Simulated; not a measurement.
BeS (CsCl type), relaxed and computed with several functionals (plane waves, PAW).

| functional | a (Å) | ΔH_f (eV/atom) | B₀ by P(V) fit (GPa) |
|---|---|---|---|
| PBEsol | … | … | … |
| PBE | 2.926 | 0.45 | 84.4 |
| r²SCAN | 2.941 | 0.49 | 82.7 |

Question: Some entries are withheld; supply them.

Answer: 
- PBEsol, a (Å): 2.895
- PBEsol, ΔH_f (eV/atom): 0.32
- PBEsol, B₀ by P(V) fit (GPa): 91.1

Constructed cells (a structure type filled with these elements, in neither database checked): BeS, CsCl type. Unstable at this level: BeS, CsCl type with PBEsol; BeS, CsCl type with r²SCAN. All cells were relaxed under the symmetry of their starts (and spin orders); stability against distortions was not tested throughout.

Potentials: the earlier of the program's two PAW sets. The files were generated under PBE; for other functionals the program regenerates the frozen cores, and for LDA and PBEsol the local potential too.

The program is a plane-wave DFT code.

Formation energies count from the lowest solids of the elements computed at the same level, not from gases.
